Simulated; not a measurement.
A starting guess for BP:

```xyz
2
Lattice="0.0000 2.0976 2.0976 2.0976 0.0000 2.0976 2.0976 2.0976 0.0000" Properties=species:S:1:pos:R:3 pbc="T T T"
P      0.0000     0.0000     0.0000
B      2.0976     2.0976     2.0976
```

Q: What pressure does PBEsol in a plane-wave PAW code find here?

A: 12.1 GPa.

Q: Cell and atoms are relaxed under the start's symmetry. What changes?

A: The volume grows by 6.2 % and the energy changes by -20 meV/atom; space group Fm-3m. Structure at the end of this first relaxation, on a coarse k-mesh:
```xyz
2
Lattice="0.0000 2.1400 2.1400 2.1400 0.0000 2.1400 2.1400 2.1400 0.0000" Properties=species:S:1:pos:R:3 pbc="T T T"
P      0.0000     0.0000     0.0000
B      2.1400     2.1400     2.1400
```

The start of the workflow was typed in or built on a structure type; neither database checked (COD, Materials Project) lists it. It is not the phase usual at ambient conditions (space group No. 216). The PBEsol relaxation kept the symmetry of its start; whether a distortion lowers the energy is not shown. Its formation energy is positive at this level, so the cell may be metastable or incomplete.

Potentials: the earlier of the program's two PAW sets. The files were generated under PBE; for other functionals the program regenerates the frozen cores, and for LDA and PBEsol the local potential too.
